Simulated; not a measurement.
# GaReSi, settings compared

The command:

```bash
dft run input.yaml --threads 1 --pin off --max-ram 2560MiB --backend cpu --events-out ev --progress --plain --runs-dir out
```

The input file (plane waves):

```yaml
crystal:
  lattice:
    - [3.210582, 0.0, 0.0]
    - [0.0, 3.210582, 0.0]
    - [0.0, 0.0, 8.095305]
  atoms:
    - { symbol: Re, position: [0.75, 0.75, 0.73063] }
    - { symbol: Re, position: [0.25, 0.25, 0.26937] }
    - { symbol: Ga, position: [0.25, 0.25, 0.9146] }
    - { symbol: Ga, position: [0.75, 0.75, 0.0854] }
    - { symbol: Si, position: [0.75, 0.75, 0.4152] }
    - { symbol: Si, position: [0.25, 0.25, 0.5848] }
  symmetry: { tolerance: 0.0003 }
kpoints:
  mp_grid: { grid: [6, 6, 3], shift: [0, 0, 0] }
magnetization:
  spin_polarized: false
scf:
  occupations: { method: fermi_dirac }
hamiltonian:
  pseudopotentials: { kind: paw }
  xc: pbe
basis:
  ecutwfc: 420
output:
  forces: true
  stress: true
  eigenvalues: true
  write_density: true
  write_potential: true
  elf: true
  volumetric_format: npy
relax:
  max_steps: 40
  cell: {}
```

Origin of the cell: a database entry, scaled a little.

The smearing width isn't typed, so it takes its default of 0.1 eV.

Output of this run (shortened):

```
SCF iter   1: F=—  HF=-30575.552018 eV  Δρ=2.64e-3  dr2=6.46e-3
SCF iter   2: F=—  HF=-30575.552358 eV  Δρ=1.45e-3  dr2=2.03e-3
SCF iter   3: F=—  HF=-30575.552527 eV  Δρ=2.18e-4  dr2=3.07e-4
SCF iter   4: F=—  HF=-30575.552493 eV  Δρ=1.15e-4  dr2=3.66e-5
SCF iter   5: F=—  HF=-30575.552482 eV  Δρ=1.24e-5  dr2=1.31e-7
SCF iter   6: F=-30575.552482 eV  HF=-30575.552482 eV  Δρ=1.94e-6  dr2=4.27e-9
relax step   1: F+E_penalty+E_count = -30575.552482 eV  Δ(F+E_penalty+E_count) = +0.000e0 eV  max|allowed force component| = 2.385e-1 eV/Å  Δτ_max = 0.0000 Å  P = +0.156 GPa  Ω = 83.445 Å³  ( […]
relax step   2: F+E_penalty+E_count = -30575.555072 eV  Δ(F+E_penalty+E_count) = -2.590e-3 eV  max|allowed force component| = 1.318e-1 eV/Å  Δτ_max = 0.0213 Å  P = -0.221 GPa  Ω = 83.794 Å³ […]
relax step   3: F+E_penalty+E_count = -30575.556219 eV  Δ(F+E_penalty+E_count) = -1.147e-3 eV  max|allowed force component| = 1.425e-2 eV/Å  Δτ_max = 0.0061 Å  P = -0.031 GPa  Ω = 83.654 Å³ […]
relax step   4: F+E_penalty+E_count = -30575.556244 eV  Δ(F+E_penalty+E_count) = -2.499e-5 eV  max|allowed force component| = 5.254e-3 eV/Å  Δτ_max = 0.0010 Å  P = -0.003 GPa  Ω = 83.647 Å³ […]
relax step   5: F+E_penalty+E_count = -30575.556364 eV  Δ(F+E_penalty+E_count) = -1.207e-4 eV  max|allowed force component| = 5.242e-3 eV/Å  Δτ_max = 0.0000 Å  P = -0.003 GPa  Ω = 83.647 Å³  stress off target by 1.77e-2 GPa […]
SCF 5 converged in 8 iterations: F = -30575.556364 eV  dr2 = 4.98e-16
basis re-selected at this cell: Δ(F+E_penalty+E_count) = -1.207e-4 eV, ΔP = +0.000 GPa vs the last step (what re-selecting the basis moved, of the pressure what is left beyond the Pulay corre […]
SCF converged after 8 iterations
Free energy (F): -30575.556364 eV
Harris-Foulkes:  -30575.556364 eV  (|F-HF|=1.46e-11)
Internal energy: -30575.544906 eV  (E = F + TS)
E sigma→0 (E₀):  -30575.550635 eV
Entropy (-TS):   -0.011459 eV (-1.910 meV/atom)
Fermi energy:    17.070562 eV
--- Per-component energies (eV) ---
  E_band       = -163.410962
  E_kinetic    = 1404.402152
  E_local      = -6097.680718  (includes V_loc(G=0)·N_el)
  E_nonlocal   = 997.951439
  E_hartree    = 2734.922780
  E_xc         = -1061.489060
  E_vxc        = -824.894038  (∫ρ·V_xc dr)
  E_paw        = -22321.117858  (= ΣΔE_a)
  E_vpaw       = -1113.035034  (= ΣTr[D̂ρ^β])
  E_aug_tail   = -0.000323  (compensation charges beyond the density's cutoff)
  E_ewald      = -6232.533318
  E_smearing   = -0.011459  (= −TS)
  Σ components = -30575.556364   (vs F -30575.556364, Δ=0.00e0)
--- Forces (eV/Å), atoms counted from 1 ---
  atom   1  Re     0.000000     0.000000    -0.001476
  atom   2  Re     0.000000     0.000000     0.001476
  atom   3  Ga     0.000000     0.000000     0.000933
  atom   4  Ga     0.000000     0.000000    -0.000933
  atom   5  Si    -0.000000     0.000000     0.005242
  atom   6  Si    -0.000000     0.000000    -0.005242
  max |Σ_I F_I| component: 9.76e-19 eV/Å
--- Stress (GPa, compression-positive) ---
       -0.013572       0.000000       0.000000
        0.000000      -0.013572       0.000000
        0.000000       0.000000       0.017668
  P = ⅓ Tr σ = -0.0032 GPa (-0.032 kbar)
--- Relaxed structure (4 steps of the walk, 4 accepted, 1 SCFs on fresh bases) ---
  F+E_penalty+E_count = -30575.556364 eV   max|allowed force component| = 5.242e-3 eV/Å   (the final SCF, on the basis selected at the relaxed cell)
  cell:  # Å, volume = 83.6467 Å³
    - [3.209890, 0.0, 0.0]
    - [0.0, 3.209890, 0.0]
    - [0.0, 0.0, 8.118370]
  atoms:
    - { symbol: Re, position: [0.75, 0.75, 0.728762] }
    - { symbol: Re, position: [0.25, 0.25, 0.271238] }
    - { symbol: Ga, position: [0.25, 0.25, 0.913642] }
    - { symbol: Ga, position: [0.75, 0.75, 0.086358] }
    - { symbol: Si, position: [0.75, 0.75, 0.415658] }
    - { symbol: Si, position: [0.25, 0.25, 0.584342] }
```

The same input was run again with these changes:

1. `hamiltonian.dispersion` default → d3bjatm
2. `accuracy` default → low
3. `crystal.atoms[0].symbol` Re → Xx; `scf.max_iter` default → 80

| run | end | SCF iterations | volume (Å³/atom) | max force component (eV/Å) | moment (μB) | ΔE(σ→0) (meV/atom) |
| --- | --- | --- | --- | --- | --- | --- |
| base | converged | 32 | 13.94 | 0.005 | – | 0 |
| 1 | converged | 36 | 13.60 | 0.001 | – | – |
| 2 | converged | 32 | 13.94 | 0.005 | – | 0.00 |
| 3 | input refused | 0 | – | – | – | – |

Energies are compared only where functional, datasets, charge and starting cell are the same.

Caveats of the base run: no moments, though an odd count or open d shells may carry them; no spin-orbit coupling, though heavy elements are present; the k mesh is coarse if the cell is a metal; the relaxation held the start's symmetry, so the end may be a saddle point.

The base run took 17 s on 1 thread of Intel(R) Xeon(R) Platinum 8488C (Sapphire Rapids), with other jobs on the host, peak memory 0.46 GiB, from the program's own first density.
